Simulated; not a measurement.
## Is this Sn3Te stable against decomposition?

These are results of an electronic-structure code, DFT PBE, scalar-relativistic, plane waves, PAW, not measurements. Settings: cutoff 420 eV, Γ-centred meshes spaced at most about 0.3 Å⁻¹, and about 0.25 Å⁻¹ or finer for metals (2π included), Gaussian smearing. No spin polarisation.

Energies over the elements count from the elements' standard structures at the same level, with no fitted energy shifts. The references include grey tin.

Temperature and zero-point effects are left out. These runs have no spin–orbit coupling, which can matter for Te. The reference form of Te is held partly by dispersion forces, which this level lacks.

The competitors are the elements and 3 reference phases of this chemical system (from databases or known types: Sn3Te, SnTe, SnTe3), relaxed at the same level; other known phases may be missing.

The candidate was reached from: random cell.

```cif
data_structure
_symmetry_space_group_name_H-M 'P4/mmm'
_symmetry_Int_Tables_number 123
_cell_length_a 4.6291
_cell_length_b 4.6291
_cell_length_c 5.4171
_cell_angle_alpha 90.000
_cell_angle_beta 90.000
_cell_angle_gamma 90.000
_cell_volume 116.08
loop_
_atom_site_label
_atom_site_type_symbol
_atom_site_symmetry_multiplicity
_atom_site_Wyckoff_symbol
_atom_site_fract_x
_atom_site_fract_y
_atom_site_fract_z
_atom_site_occupancy
Sn1 Sn 1 a 0.00000 0.00000 0.00000 1
Sn2 Sn 2 e 0.00000 0.50000 0.50000 1
Te1 Te 1 c 0.50000 0.50000 0.00000 1
```

Question: Into what would it decompose?

Answer: Its formation energy is 0.073 eV/atom. The lowest competing mixture at this composition is this:

```tsv
phase	space group	source	share of atoms	ΔE_f (eV/atom)
Sn	-	element	0.5000	0.000
SnTe	Fm-3m (No. 225)	Materials Project	0.5000	-0.288
```

The mixture lies at -0.144 eV/atom, and the candidate lies 0.22 eV/atom above it. The guess has relaxed into a known cell: it matches a Materials Project cell. A listed cell this far over the hull points to a high-pressure or hypothetical entry, or to an error of the functional.
